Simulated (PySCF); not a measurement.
A molecule has these computed properties:

| Quantity | Value |
|---|---|
| mean static polarisability (HF/def2-TZVP, PySCF; gas phase, geometry PBE0-D3(BJ)/def2-SVP) | 24.5 bohr³ |
| mean static polarisability (PBE0/def2-TZVP, PySCF; gas phase, geometry B3LYP-D3(BJ)/def2-SVP) | 30.6 bohr³ |
| dipole moment (HF/def2-TZVP, PySCF; gas phase, geometry PBE0-D3(BJ)/def2-SVP) | 0.00 D |
| mean static polarisability (PBE/def2-TZVP, PySCF; gas phase, geometry B3LYP-D3(BJ)/def2-SVP) | 33.4 bohr³ |
| dipole moment (PBE0/def2-TZVP, PySCF; gas phase, geometry B3LYP-D3(BJ)/def2-SVP) | 0.00 D |
| orbital gap (PBE/def2-TZVP, PySCF; gas phase, geometry B3LYP-D3(BJ)/def2-SVP) | 8.43 eV |
| orbital gap (HF/def2-TZVP, PySCF; gas phase, geometry PBE0-D3(BJ)/def2-SVP) | 18.83 eV |
| orbital gap (PBE0/def2-TZVP, PySCF; gas phase, geometry B3LYP-D3(BJ)/def2-SVP) | 11.20 eV |
| dipole moment (PBE/def2-TZVP, PySCF; gas phase, geometry B3LYP-D3(BJ)/def2-SVP) | 0.00 D |

Task: To which candidate do these values belong?
(A) F4Hf (SMILES [F][Hf]([F])([F])[F])
(B) HfI3+ (SMILES [I][Hf+]([I])[I])
(C) HCl3HfS (SMILES [SH][Hf]([Cl])([Cl])[Cl])
(D) C6H3FSi (SMILES C#C[Si](F)(C#C)C#C)

Result: A, F4Hf (SMILES [F][Hf]([F])([F])[F]). The others differ: HfI3+ (SMILES [I][Hf+]([I])[I]) has mean static polarisability 141 bohr³ (PBE/def2-TZVP, PySCF) and orbital gap 2.17 eV (PBE/def2-TZVP, PySCF); HCl3HfS (SMILES [SH][Hf]([Cl])([Cl])[Cl]) has orbital gap 3.81 eV (PBE/def2-TZVP, PySCF) and orbital gap 5.82 eV (PBE0/def2-TZVP, PySCF); C6H3FSi (SMILES C#C[Si](F)(C#C)C#C) has orbital gap 4.68 eV (PBE/def2-TZVP, PySCF; gas phase, geometry PBE-D3(BJ)/def2-SVP) and orbital gap 6.74 eV (PBE0/def2-TZVP, PySCF; gas phase, geometry PBE-D3(BJ)/def2-SVP).
